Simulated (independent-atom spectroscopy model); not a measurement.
## X-ray reflectivity of Rh / AlAs / V / Al₂O₃

Simulated: specular X-ray reflectivity by Parratt recursion with Névot-Croce roughness and Henke factors; no beam divergence or background; θ is the grazing angle of incidence, not 2θ. Photon energy 17479.3 eV; layers from the top.

```
layer  density (g/cm³)  thickness (nm)  roughness of its top (nm)
   Rh            12.03            5.64                       0.66
 AlAs             3.71              43                       0.11
    V             5.76             1.7                       0.28
Al₂O₃             3.95       substrate                       0.57
```

| θ (°) | log₁₀ R |
| --- | --- |
| 0.06 | -0.01 |
| 0.07 | -0.01 |
| 0.08 | -0.01 |
| 0.09 | -0.01 |
| 0.1 | -0.01 |
| 0.11 | -0.02 |
| 0.12 | -0.02 |
| 0.13 | -0.04 |
| 0.14 | -0.11 |
| 0.15 | -0.11 |
| 0.16 | -0.16 |
| 0.17 | -0.21 |
| 0.18 | -0.22 |
| 0.19 | -0.28 |
| 0.2 | -0.36 |
| 0.21 | -0.37 |
| 0.22 | -0.42 |
| 0.23 | -0.54 |
| 0.24 | -0.61 |
| 0.25 | -0.63 |
| 0.26 | -0.73 |
| 0.27 | -0.89 |
| 0.28 | -0.94 |
| 0.29 | -0.98 |
| 0.3 | -1.14 |
| 0.31 | -1.36 |
| 0.32 | -1.40 |
| 0.33 | -1.44 |
| 0.34 | -1.69 |
| 0.35 | -2.02 |
| 0.36 | -2.04 |
| 0.37 | -2.08 |
| 0.38 | -2.47 |
| 0.39 | -3.34 |
| 0.4 | -3.10 |
| 0.41 | -3.16 |
| 0.42 | -3.90 |
| 0.43 | -3.21 |
| 0.44 | -3.04 |
| 0.45 | -3.50 |
| 0.46 | -3.12 |
| 0.47 | -2.63 |
| 0.48 | -2.58 |
| 0.49 | -2.83 |
| 0.5 | -2.81 |
| 0.51 | -2.52 |
| 0.52 | -2.46 |
| 0.53 | -2.66 |
| 0.54 | -2.79 |
| 0.55 | -2.59 |
| 0.56 | -2.51 |
| 0.57 | -2.67 |
| 0.58 | -2.90 |
| 0.59 | -2.79 |
| 0.6 | -2.68 |
| 0.61 | -2.80 |
| 0.62 | -3.10 |
| 0.63 | -3.13 |
| 0.64 | -2.97 |
| 0.65 | -3.03 |

The reflectivity stays below one half from 0.2° on. Away from its ends the grid shows 7 minima deeper than 0.02 in log₁₀ R, and log₁₀ R is -3.0 at 0.65°.
